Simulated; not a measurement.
## Sr3Al2O and its competing phases

All numbers below come from DFT PBE, scalar-relativistic, plane waves, PAW. All cells share a 420 eV cutoff and Γ-centred k meshes spaced at most about 0.3 Å⁻¹ (about 0.25 or finer for metals, 2π included). No spin polarisation.

Energies over the elements count from the elements' standard structures at the same level (O₂ as a molecule), with no fitted energy shifts.

Temperature and zero-point effects are left out.

The competitors are the elements and 16 reference phases of this chemical system (from databases or known types, among them Al11O18, Al2O, Al2O3, Al2O5, AlO2, Sr12Al14O33, Sr2Al, Sr5Al9), relaxed at the same level; some compounds that the Crystallography Open Database lists (AlO, Sr2Al6O11) aren't among them, so the margin is a lower bound.

The candidate was reached from: Eu2H3Br type (P-3m1).

```xyz
6
Lattice="5.0552 0.0000 0.0000 -2.5276 4.3780 0.0000 0.0000 0.0000 7.0281" Properties=species:S:1:pos:R:3 pbc="T T T"
Sr    2.5276    1.4593    0.8680
Sr    0.0000    2.9186    6.1601
Sr    0.0000    0.0000    3.5141
Al    2.5276    1.4593    4.2188
Al    0.0000    2.9186    2.8093
O     0.0000    0.0000    0.0000
```

**Question.** Into what would it decompose?

**Answer.** Its formation energy is -0.496 eV/atom. The lowest competing mixture at this composition is this:

```tsv
phase	space group	source	share of atoms	ΔE_f (eV/atom)
Sr	-	element	0.1481	0.000
Sr5Al9	R-3m (No. 166)	COD	0.5185	-0.258
SrO	Fm-3m (No. 225)	COD	0.3333	-2.719
```

The mixture lies at -1.040 eV/atom, and the candidate lies at least 0.54 eV/atom above it. The candidate matches no cell in the subsets of the Crystallography Open Database and the Materials Project at hand. The margin is far too high for a likely synthesis.
